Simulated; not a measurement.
Clean, relaxed (100) surface of LiPb, space group Pm-3m (No. 221) (top face towards +c; atoms held fixed, by place in the list: 1, 2, 3):

```
CELL_PARAMETERS angstrom
3.57614 0.00000 0.00000
0.00000 3.57614 0.00000
0.00000 0.00000 25.94035
ATOMIC_POSITIONS crystal
Li 0.50000 0.50000 0.32767
Pb 0.00000 0.00000 0.39660
Li 0.50000 0.50000 0.46553
Pb 0.00000 0.00000 0.53651
Li 0.50000 0.50000 0.59992
Pb 0.00000 0.00000 0.66750
```

Computed with DFT PBE, scalar-relativistic, plane waves, PAW. Plane waves to 420 eV, a k mesh through Γ of 8×8×1 on the computed 6-atom cell and Gaussian smearing (0.10 eV); no spin polarisation. The cell repeats along c with a dipole correction in the vacuum.

The adsorption energy is E(slab + adsorbate) − E(slab) − E(free adsorbate, spin-polarised where open-shell). With the adsorbate the cell is lengthened along c to keep the vacuum.

**Question.** CH is put on the top face (one adsorbate per 12.8 Å²) at each of these sites and relaxed. Order them from strongest to weakest binding.
A. hollow (over Li) at (0.50, 0.50)
B. bridge (Pb-Pb) at (0.00, 0.50)
C. top (Pb) at (0.00, 0.00)

**Answer.** A (-4.28 eV), B (-3.33 eV), C (-1.73 eV).

Each end is the local minimum or symmetric point that its start leads to.

For at least one of the starts the bottom face's work function also shifts by over 0.1 eV: the slab is too thin to screen the adsorbate, so the work functions aren't converged with thickness.

The adsorbed runs have no spin polarisation, so weakly bound open-shell ends lie too high.

Wall-clock times, where recorded: PBE cell relaxation (2 atoms), 3.5 s on 2 threads of Intel Xeon 6975P-C (Granite Rapids); PBE relaxation (5 runs, 2 to 8 atoms), 44 s to 3.5 min each on one thread (processor not recorded). Launch command of the longest: `dft run input.yaml --threads 1 --pin off --max-ram 3072MiB --backend cpu --events-out ev --progress --plain --runs-dir out`. This isn't a like-for-like benchmark. Some hosts were shared, so the times are rough. The program was a development build.
